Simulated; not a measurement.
SiGe:
```
CELL_PARAMETERS angstrom
      3.91070     0.00000     0.00000
     -1.95535     3.38677     0.00000
      0.00000     0.00000     6.45342
ATOMIC_POSITIONS crystal
  Si 0.66667 0.33333 0.87464
  Si 0.33333 0.66667 0.37464
  Ge 0.66667 0.33333 0.50036
  Ge 0.33333 0.66667 0.00036
```

This is the HSE06-relaxed structure.

**Question.** All from plane-wave PAW HSE06, unless another level is named. Give the gap with spin–orbit coupling.

**Answer.** 0.91 eV (at the special points and the edges found without it).

**Question.** And the band gap?

**Answer.** 0.98 eV (indirect).

**Question.** And the smallest direct gap on the standard path?

**Answer.** 1.08 eV.

**Question.** What about the conduction-band minimum?

**Answer.** at M (3 equivalent valleys).

**Question.** Give the valence-band maximum.

**Answer.** at Γ.

Space group P6_3mc (wurtzite). The first step of the workflow began from a Materials Project structure, measured or hypothetical; the Crystallography Open Database copy checked does not list it. Its standing as an ambient phase is unchecked. Symmetry was held in the HSE06 relaxation; whether a distortion lowers the energy is not shown. The hybrid was solved on a coarse mesh, the path and, where they were found, the r²SCAN edge points; its band edges are the extreme levels among these. Spin–orbit coupling is left out wherever it is not named.

Potentials: the earlier of the program's two PAW sets. The files were generated under PBE; for other functionals the program regenerates the frozen cores, and for LDA and PBEsol the local potential too.
